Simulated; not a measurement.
Notes on a calculation: PbO-type AcSb

Computed with an electronic-structure code (plane waves, PAW, 600 eV cutoff): PBEsol, scalar-relativistic, no spin polarisation, 6×6×6 k-mesh, Gaussian smearing of 0.05 eV; PAW files: the program's generated set soft_2.

The start was a prototype's sites filled with these elements, not a measured cell.

The first cell:

```cif
data_structure
_symmetry_space_group_name_H-M 'P 1'
_symmetry_Int_Tables_number 1
_cell_length_a 5.6153
_cell_length_b 5.6153
_cell_length_c 7.0758
_cell_angle_alpha 90.000
_cell_angle_beta 90.000
_cell_angle_gamma 90.000
_cell_volume 223.11
loop_
_atom_site_label
_atom_site_type_symbol
_atom_site_fract_x
_atom_site_fract_y
_atom_site_fract_z
_atom_site_occupancy
Ac1 Ac 0.50000 0.00000 0.23680 1
Ac2 Ac 0.00000 0.50000 0.76320 1
Sb1 Sb 0.00000 0.00000 0.00000 1
Sb2 Sb 0.50000 0.50000 0.00000 1
```

The runs in order:

```
run   level  k-mesh                                   kind  V (Å³/atom)  P (GPa)  E − E(final) (meV/atom)  gap on the mesh (eV)
  1  PBEsol   4×4×4                             fixed cell        55.78     -1.9                        –                 metal
  2  PBEsol   4×4×4  shape and atoms relaxed, volume fixed        55.78     -2.1                        –                 metal
  3  PBEsol   4×4×4  shape and atoms relaxed, volume fixed        54.99     -2.2                        –                 metal
  4  PBEsol   4×4×4  shape and atoms relaxed, volume fixed        52.24     -2.9                        –                 metal
  5  PBEsol   4×4×4  shape and atoms relaxed, volume fixed        49.63     -3.6                        –                 metal
  6  PBEsol   4×4×4  shape and atoms relaxed, volume fixed        47.14     -4.2                        –                 metal
  7  PBEsol   6×6×6  shape and atoms relaxed, volume fixed        47.14     -4.5                     41.4                 metal
  8  PBEsol   6×6×6  shape and atoms relaxed, volume fixed        45.73     -4.9                      0.0                 metal
```

At this volume the pressure is -4.9 GPa, so the search was stopped short, and this level's equilibrium lies at a smaller volume.

The final structure (symmetry read at 0.01 Å). The structure is tetragonal, space group P4/nmm (No. 129). The conventional cell has a = 6.205 Å, b = 6.205 Å, c = 4.751 Å, α = 90.00°, β = 90.00°, γ = 90.00°. Ac (site symmetry 4mm) has 4 Sb at 3.35 Å as nearest neighbours. Around Sb (site symmetry -4m2) lie 4 Ac at 3.35 Å. (Shells end 15 % past the nearest neighbour.)

| atom | site | symmetry | x | y | z |
| --- | --- | --- | --- | --- | --- |
| Ac | 2c | 4mm | 0.5000 | 0.0000 | 0.2649 |
| Sb | 2a | -4m2 | 0.0000 | 0.0000 | 0.0000 |

At the final geometry the gap, band path included, is zero (metallic). The runs in the table took roughly 17 core-minutes.

**Why it comes out so.**

Formal charges Ac³⁺, Sb³⁻ balance and leave closed shells on every ion, yet the run finds no gap: the anions' valence bands overlap the cations' empty bands by 0.2 eV on the mesh. Semilocal functionals make gaps too small, by up to about 1 eV in such compounds, so the real crystal may have a narrow gap or be a semimetal.

Spin–orbit coupling, which matters for such heavy elements, is left out.
